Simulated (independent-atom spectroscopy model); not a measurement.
## X-ray reflectivity of B₄C / ZrN / SiC

Model calculation of the specular X-ray reflectivity by Parratt recursion with Névot-Croce roughness and Henke factors; no beam divergence or background; θ is the grazing angle of incidence, not 2θ. Photon energy 8047.8 eV; layers from the top.

```
layer  density (g/cm³)  thickness (nm)  roughness of its top (nm)
  B₄C             2.24            31.4                       0.44
  ZrN             6.49             3.2                       0.84
  SiC             3.21       substrate                       0.55
```

| θ (°) | log₁₀ R |
| --- | --- |
| 0.08 | 0.00 |
| 0.11 | 0.00 |
| 0.14 | 0.00 |
| 0.17 | 0.00 |
| 0.2 | 0.00 |
| 0.23 | -0.04 |
| 0.26 | -0.10 |
| 0.29 | -0.60 |
| 0.32 | -1.37 |
| 0.35 | -0.97 |
| 0.38 | -1.04 |
| 0.41 | -1.56 |
| 0.44 | -1.77 |
| 0.47 | -1.44 |
| 0.5 | -1.53 |
| 0.53 | -2.00 |
| 0.56 | -2.19 |
| 0.59 | -1.88 |
| 0.62 | -1.91 |
| 0.65 | -2.30 |
| 0.68 | -2.65 |
| 0.71 | -2.32 |
| 0.74 | -2.26 |
| 0.77 | -2.57 |
| 0.8 | -3.11 |
| 0.83 | -2.83 |
| 0.86 | -2.65 |
| 0.89 | -2.86 |
| 0.92 | -3.49 |
| 0.95 | -3.45 |
| 0.98 | -3.09 |
| 1.01 | -3.18 |
| 1.04 | -3.77 |
| 1.07 | -4.32 |
| 1.1 | -3.63 |
| 1.13 | -3.57 |
| 1.16 | -4.03 |
| 1.19 | -6.62 |
| 1.22 | -4.25 |
| 1.25 | -4.04 |
| 1.28 | -4.37 |
| 1.31 | -5.32 |
| 1.34 | -4.68 |
| 1.37 | -4.48 |
| 1.4 | -4.81 |
| 1.43 | -5.20 |
| 1.46 | -4.73 |
| 1.49 | -4.67 |
| 1.52 | -5.17 |
| 1.55 | -5.54 |

The reflectivity stays below one half from 0.29° on. Away from its ends the grid shows 10 minima deeper than 0.02 in log₁₀ R, and log₁₀ R is -5.5 at 1.55°.
